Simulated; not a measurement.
SiOs (CsCl type, Pm-3m) at seven volumes, the unnamed program at the r²SCAN level (PAW), scaled uniformly. One row is withheld.

```json
[
 {"V (Å³/atom)": "11.509", "P (GPa)": "?"},
 {"V (Å³/atom)": "11.888", "P (GPa)": "22.74"},
 {"V (Å³/atom)": "12.268", "P (GPa)": "10.43"},
 {"V (Å³/atom)": "12.647", "P (GPa)": "0.01"},
 {"V (Å³/atom)": "13.026", "P (GPa)": "-8.74"},
 {"V (Å³/atom)": "13.406", "P (GPa)": "-16.07"},
 {"V (Å³/atom)": "13.785", "P (GPa)": "-22.02"}
]
```

Fit the shown pressures and predict the withheld one.

Third-order Birch–Murnaghan: P = (3/2)B₀(x^(7/2) − x^(5/2))[1 + (3/4)(B′ − 4)(x − 1)] with x = (V₀/V)^(2/3). Least squares on the six rows gives V₀ = 12.646 Å³/atom, B₀ = 316.4 GPa, B′ = 4.91. At V = 11.509, x = 1.0648 and P = 37.59 GPa. The run itself gave 37.33 GPa.

The workflow started from a Materials Project entry (that database holds measured and hypothetical structures alike); the Crystallography Open Database copy checked does not list it. COD files the formula under space group No. 198. Its standing as an ambient phase is unchecked. The r²SCAN relaxation kept the symmetry of its start; its stability against distortions is not shown here. The run is not spin-polarised. Scalar-relativistic: spin–orbit coupling is off unless named, which matters more the heavier the elements.

Potentials: the later of the program's two PAW sets.
